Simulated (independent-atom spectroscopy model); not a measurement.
Simulated without chemical shifts from Dirac-Slater cross sections, dipole angular factors and TPP-2M paths; analyser transmission is flat. The TPP-2M gap parameter is set to 0, which shortens the paths if the solid is an insulator. Listed are full shells bound by more than 14 eV, with kinetic energy above 150 eV and area above 1 % of the strongest (a doublet is listed only if both partners pass the cuts on binding and kinetic energy, and then whole if its stronger partner passes 1 %); Auger lines and the 2s levels of N, O and F are left out, and shallow levels are bands in real solids. Conditions: photon energy 1253.6 eV, 45° between source and analyser; density 6.532 g/cm³.

Task: Which composition gives this spectrum?

```
binding energy (eV)  relative intensity
               22.0                 9.3
               32.0                 3.1
               41.7                93.4
              127.7                73.8
              133.0                50.9
              141.2               100.0
              146.2                51.6
              204.7                41.5
              257.0                38.4
              284.0                17.0
              360.0                13.1
```

In this model the signal per atom, relative to the largest, is 1.00 for the peak at 127.7, 0.452 for the peak at 141.2.

A. Eu₅As₃
B. EuAs₃
C. Eu₅As₄
D. EuAs

Result: B. Assignments: 22.0 Eu 5p, 32.0 Eu 5s, 41.7 As 3d, 127.7 Eu 4d5/2, 133.0 Eu 4d3/2, 141.2 As 3p3/2, 146.2 As 3p1/2, 204.7 As 3s, 257.0 Eu 4p3/2, 284.0 Eu 4p1/2, 360.0 Eu 4s. Intensity over signal per atom gives Eu 73.8/1.00 ≈ 74, As 100.0/0.452 ≈ 220, in the ratio 1 : 3.
